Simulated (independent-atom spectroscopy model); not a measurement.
Peak areas are calculated for a homogeneous solid (computed cross sections, dipole angular factors, TPP-2M paths, tabulated binding energies of the elements, no chemical shifts). The TPP-2M gap parameter is set to 0, which shortens the paths if the solid is an insulator. At this photon energy non-dipole terms are ignored and TPP-2M is extrapolated. Listed are full shells bound by more than 14 eV, with kinetic energy above 150 eV and area above 1 % of the strongest (a doublet is listed only if both partners pass the cuts on binding and kinetic energy, and then whole if its stronger partner passes 1 %); Auger lines and the 2s levels of N, O and F are left out, and shallow levels are bands in real solids. Conditions: photon energy 5414.7 eV, 90° between source and analyser; density 9.927 g/cm³.

Question: Which composition gives this spectrum?

| binding energy (eV) | relative intensity |
| --- | --- |
| 32.1 | 2.3 |
| 33.3 | 1.7 |
| 57.2 | 3.8 |
| 74.2 | 2.1 |
| 83.9 | 3.1 |
| 87.6 | 2.5 |
| 95.6 | 12.5 |
| 107.2 | 2.0 |
| 153.2 | 5.8 |
| 335.1 | 18.8 |
| 353.2 | 14.2 |
| 528.2 | 15.2 |
| 537.5 | 11.0 |
| 546.3 | 20.6 |
| 642.7 | 10.6 |
| 762.1 | 8.8 |
| 766.4 | 39.8 |
| 812.7 | 21.7 |
| 940.0 | 23.9 |
| 2206.0 | 71.5 |
| 2291.0 | 52.1 |
| 2743.0 | 52.2 |
| 3148.0 | 22.3 |
| 3425.0 | 14.9 |
| 4132.0 | 100.0 |
| 4380.0 | 46.9 |
| 4698.0 | 25.7 |

In this model the signal per atom, relative to the largest, is 0.700 for the peak at 4132.0, 1.00 for the peak at 2206.0.

A. Sb₂Au₃
B. SbAu₃
C. Sb₃Au
D. Sb₂Au

Answer: D. Assignments: 32.1 Sb 4d5/2, 33.3 Sb 4d3/2, 57.2 Au 5p3/2, 74.2 Au 5p1/2, 83.9 Au 4f7/2, 87.6 Au 4f5/2, 95.6 Sb 4p, 107.2 Au 5s, 153.2 Sb 4s, 335.1 Au 4d5/2, 353.2 Au 4d3/2, 528.2 Sb 3d5/2, 537.5 Sb 3d3/2, 546.3 Au 4p3/2, 642.7 Au 4p1/2, 762.1 Au 4s, 766.4 Sb 3p3/2, 812.7 Sb 3p1/2, 940.0 Sb 3s, 2206.0 Au 3d5/2, 2291.0 Au 3d3/2, 2743.0 Au 3p3/2, 3148.0 Au 3p1/2, 3425.0 Au 3s, 4132.0 Sb 2p3/2, 4380.0 Sb 2p1/2, 4698.0 Sb 2s. Intensity over signal per atom gives Sb 100.0/0.700 ≈ 140, Au 71.5/1.00 ≈ 71, in the ratio 2 : 1.
